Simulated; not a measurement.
Clean, relaxed (001) surface of ZrGa$_{3}$, space group I4/mmm (No. 139) (top face towards +c; atoms held fixed, by place in the list: 1, 2, 3, 4):

```yaml
crystal:
  lattice:
    - [3.91675, 0.00000, 0.00000]
    - [0.00000, 3.91675, 0.00000]
    - [0.00000, 0.00000, 23.88505]
  atoms:
    - { symbol: Ga, position: [0.50000, 0.00000, 0.35587] }
    - { symbol: Ga, position: [0.00000, 0.50000, 0.35587] }
    - { symbol: Zr, position: [0.50000, 0.50000, 0.45196] }
    - { symbol: Ga, position: [0.00000, 0.00000, 0.45196] }
    - { symbol: Ga, position: [0.00000, 0.50000, 0.54922] }
    - { symbol: Ga, position: [0.50000, 0.00000, 0.54922] }
    - { symbol: Zr, position: [0.00000, 0.00000, 0.64101] }
    - { symbol: Ga, position: [0.50000, 0.50000, 0.65916] }
```

Method: DFT PBE, scalar-relativistic, plane waves, PAW. Plane waves to 420 eV, a k mesh through Γ of 7×7×1 on the computed 8-atom cell and Gaussian smearing (0.10 eV); no spin polarisation. A dipole correction removes the field between periodic images along c.

The adsorption energy is E(slab + adsorbate) − E(slab) − E(free adsorbate, spin-polarised where open-shell). With the adsorbate the cell is lengthened along c to keep the vacuum.

Task: Cu (atom) is put at the hollow (Zr-Zr) at (0.00, 0.50) site, one adsorbate per 15.3 Å². What structure does it relax to?

Result: E_ads = -3.02 eV. Contacts: Cu–Ga 2.48 Å, Cu–Zr 2.79 Å.

```yaml
crystal:
  lattice:
    - [3.91675, 0.00000, 0.00000]
    - [0.00000, 3.91675, 0.00000]
    - [0.00000, 0.00000, 25.88505]
  atoms:
    - { symbol: Ga, position: [0.50000, 0.00000, 0.32837] }
    - { symbol: Ga, position: [0.00000, 0.50000, 0.32837] }
    - { symbol: Zr, position: [0.50000, 0.50000, 0.41704] }
    - { symbol: Ga, position: [0.00000, 0.00000, 0.41704] }
    - { symbol: Ga, position: [0.00000, 0.50000, 0.50511] }
    - { symbol: Ga, position: [0.50000, 0.00000, 0.50535] }
    - { symbol: Zr, position: [0.00000, 0.00000, 0.59076] }
    - { symbol: Ga, position: [0.50000, 0.50000, 0.60858] }
    - { symbol: Cu, position: [0.00000, 0.50000, 0.66742] }
```

Each end is the local minimum or symmetric point that its start leads to. The slab is only 6.9 Å thick, so the energies aren't converged with thickness.

The adsorbed runs have no spin polarisation, so weakly bound open-shell ends lie too high.

Wall times, where recorded: PBE single point, 37 s on one thread (processor not recorded); PBE relaxation (4 runs, 8 to 9 atoms), 1.9 to 2.4 min each on one thread (processor not recorded); PBE cell relaxation (4 atoms), 2.9 min on one thread of Arm Neoverse V2. Launch command of the longest: `dft run input.yaml --threads 1 --pin off --max-ram 2560MiB --backend cpu --events-out ev --progress --plain --runs-dir out`. Each time covers all that its run computed. Some hosts were shared, so the times are rough. The program was a development build.
